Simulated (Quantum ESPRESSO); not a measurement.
```
CELL_PARAMETERS angstrom
      0.00000     2.25568     2.25568
      2.25568     0.00000     2.25568
      2.25568     2.25568     0.00000
ATOMIC_POSITIONS crystal
  O  0.25000 0.25000 0.25000
  Zn 0.00000 0.00000 0.00000
```

The PBEsol cell relaxed from Materials Project entry mp-1986 was given an isotropic strain of -0.7 % on all lattice vectors, and the atoms were relaxed again.

### Question
What does PBEsol (pw.x of Quantum ESPRESSO, ONCV potentials, scalar-relativistic) give for the electronic structure near the Fermi level?

### Answer
The PBEsol gap is direct, 0.70 eV at Γ. 

This is not the ordinary phase of the substance.
